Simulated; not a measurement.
KTaO3:
```xyz
5
Lattice="3.9901 0.0000 0.0000 0.0000 3.9901 0.0000 0.0000 0.0000 3.9901" Properties=species:S:1:pos:R:3 pbc="T T T"
K      0.0000     0.0000     0.0000
Ta     1.9951     1.9951     1.9951
O      0.0000     1.9951     1.9951
O      1.9951     1.9951     0.0000
O      1.9951     0.0000     1.9951
```

Relaxed with r²SCAN.

Task: Give charges and volumes of the independent atoms from Bader basins, r²SCAN in a plane-wave PAW code.

Result: 

```json
[
 {"atom": "K1", "Bader charge (e)": "+0.84", "Bader volume (Å³)": "15.4"},
 {"atom": "Ta2", "Bader charge (e)": "+3.04", "Bader volume (Å³)": "9.0"},
 {"atom": "O3", "Bader charge (e)": "-1.29", "Bader volume (Å³)": "13.0"}
]
```

Space group Pm-3m (cubic perovskite). The r²SCAN relaxation kept the symmetry of its start. No spin polarisation was allowed. Scalar-relativistic: spin–orbit coupling is off unless named, which matters more the heavier the elements.

Potentials: the later of the program's two PAW sets.
